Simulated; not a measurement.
# YTh₃, all-electron reference calculation

This is generated YTh₃ in the Cu3Au structure, strained and with atoms displaced, one atom being moved towards a neighbour.

LAPW, all electrons; functional PBE; scalar-relativistic, point nuclei. Brillouin zone: 2×2×2 (shift 0.5, 0.5, 0.5 mesh steps), Fermi–Dirac smearing of 0.15 eV; a denser mesh would shift the values. In metals such a mesh can move stress, forces and moments by their own size. The run is spin-unpolarised. Thinly bonded d atoms may carry moments, which this run forbids. Labels count atoms in the order given.

Lattice in Å, fractional positions:
```yaml
crystal:
  lattice:
    - [5.04822, -0.01212, 0.07260]
    - [-0.01212, 5.19630, 0.00434]
    - [0.07260, 0.00434, 4.82124]
  atoms:
    - { symbol: Y, position: [0.69321, 0.33660, 0.59216] }
    - { symbol: Th, position: [0.73630, 0.76268, 0.14069] }
    - { symbol: Th, position: [0.17604, 0.32409, 0.11487] }
    - { symbol: Th, position: [0.21460, 0.77945, 0.58780] }
```

```tsv
atom	Fx (eV/Å)	Fy (eV/Å)	Fz (eV/Å)
Y1	-0.204	-1.414	1.052
Th2	-1.190	1.788	-1.376
Th3	0.904	-1.737	-0.969
Th4	0.490	1.364	1.293
```

Stress (GPa; xx, yy, zz, yz, xz, xy; compression positive): 5.22, 5.57, 5.04, -0.57, -0.33, -1.08.

| Quantity | Value |
| --- | --- |
| All-electron E − TS, for this scheme | -2251148.773 eV |
| Pressure | 5.28 GPa |
| Largest force | 2.551 eV/Å |

**All-electron DFT: YTh3**

System: model YTh3 in the Cu3Au structure, strained and with atoms displaced, expanded.

Method as above, mesh 2×2×2 with shift 0.5, 0.5, 0.5. The run is spin-unpolarised. Thinly bonded d atoms may carry moments, which this run forbids.

Extended XYZ with forces in eV/Å (energy in eV, pressure in GPa):

```xyz
4
Lattice="5.3076 -0.0779 0.1372 -0.0779 5.1057 -0.1351 0.1372 -0.1351 5.4883" Properties=species:S:1:pos:R:3:forces:R:3 pbc="T T T" free_energy=-2251149.2642 pressure=-4.55
Y     0.0976    2.2535    3.7617   -0.1051    0.0781    0.4428
Th    0.1930    4.7076    6.6807   -0.1978   -0.1363   -0.2481
Th    2.7709    2.1000    6.7819    0.2816    0.0907   -0.2340
Th    2.7361    4.7621    3.9433    0.0213   -0.0324    0.0393
```

Stress (GPa; xx, yy, zz, yz, xz, xy; compression positive): -4.70, -3.72, -5.22, 1.35, -1.45, 0.80.
